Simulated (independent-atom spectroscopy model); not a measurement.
**PrB₄: electron backscattering and penetration**

Material: PrB₄, density 5.577 g/cm³ (from a DFT-relaxed cell). Monte Carlo simulation with 6000 electron tracks, free-atom Dirac elastic cross sections and the Joy-Luo stopping power; no straggling, secondaries or channelling.

Beam tilt 0° from the normal.

```csv
beam (keV),backscatter coefficient,mean exit energy / beam energy,depth holding 99 % of tracks (nm),median deposition depth (nm),radius holding 90 % of exits (nm)
10,0.33,0.71,570,170,280
30,0.36,0.72,3200,1000,1800
50,0.37,0.72,7500,2200,4100
```

Run: 3.1 s of CPU time on 1 thread of Intel(R) Xeon(R) Processor @ 2.60GHz (shared host), peak memory 0.87 GiB.
